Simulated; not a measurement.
hypothetical SiGe (CsCl type)

```
CELL_PARAMETERS angstrom
      3.25162     0.00000     0.00000
      0.00000     3.25162     0.00000
      0.00000     0.00000     3.25162
ATOMIC_POSITIONS crystal
  Ge 0.00000 0.00000 0.00000
  Si 0.50000 0.50000 0.50000
```

The slice is a {100} plane (indices of the conventional cell) through the point (0.500, 0.500, 0.500) (fractional), spanned by u = [100] and v = [010] in vectors of this cell: u (3.25 Å) and v (3.25 Å, at 90° to u). It covers one period; positions are fractions (u, v).

Level of theory: PBE (plane waves to 420 eV, PAW, scalar-relativistic). k mesh 14×14×14. Inside the PAW spheres the values are not all-electron values, and peaks at nuclei hang on which shells count as valence. SiGe was placed on the CsCl prototype; in this space group it isn't among the measured cells at hand, so it is a hypothetical phase, unless it forms under other conditions. SiGe was relaxed with its symmetry unable to fall.

Q: Sketch the electron localisation function (ELF) on this plane as a map.

A: 
```tsv
v \ u	0.00	0.10	0.20	0.30	0.40	0.50	0.60	0.70	0.80	0.90
0.90	x	x	0.68	0.67	0.37	0.22	0.37	0.67	0.68	x
0.80	0.61	0.68	0.74	0.58	0.31	0.21	0.31	0.58	0.74	0.68
0.70	0.68	0.67	0.58	0.40	0.24	0.20	0.24	0.40	0.58	0.67
0.60	0.39	0.37	0.31	0.24	0.20	0.18	0.20	0.24	0.31	0.37
0.50	0.22	0.22	0.21	0.20	0.18	0.17	0.18	0.20	0.21	0.22
0.40	0.39	0.37	0.31	0.24	0.20	0.18	0.20	0.24	0.31	0.37
0.30	0.68	0.67	0.58	0.40	0.24	0.20	0.24	0.40	0.58	0.67
0.20	0.61	0.68	0.74	0.58	0.31	0.21	0.31	0.58	0.74	0.68
0.10	x	x	0.68	0.67	0.37	0.22	0.37	0.67	0.68	x
0.00	x	x	0.61	0.68	0.39	0.22	0.39	0.68	0.61	x
```

Values: electron localisation function (ELF). Points within 0.5 Å of a nucleus are blanked (x), as the pseudised field means little there.
